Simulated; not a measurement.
KCl (rock salt, space group No. 225) at seven volumes, plane-wave PAW PBEsol, scaled uniformly. One row is withheld.

```tsv
V (Å³/atom)	P (GPa)	gap on the k-mesh (eV)
27.682	2.21	5.43
28.594	?	?
29.507	0.61	5.20
30.419	0.00	5.10
31.332	-0.50	5.01
32.244	-0.93	4.92
33.157	-1.28	4.84
```

Task: Fit the shown pressures and predict the withheld one.

Result: P = (3/2)B₀(x^(7/2) − x^(5/2))[1 + (3/4)(B′ − 4)(x − 1)] with x = (V₀/V)^(2/3). Least squares on the six rows gives V₀ = 30.424 Å³/atom, B₀ = 18.5 GPa, B′ = 5.02. At V = 28.594, x = 1.0422 and P = 1.34 GPa. The run itself gave 1.34 GPa.

Task: Do the same for the gap.

Result: A parabola in y = ln(V/V₀) gives E_g = 5.10 + (-3.2)y + (3)y² eV; at y = -0.0620 that is 5.31 eV. The run gave 5.31 eV.

Space group Fm-3m (rock salt). The cell was relaxed with PBEsol under the symmetry of its start.

Potentials: the later of the program's two PAW sets.
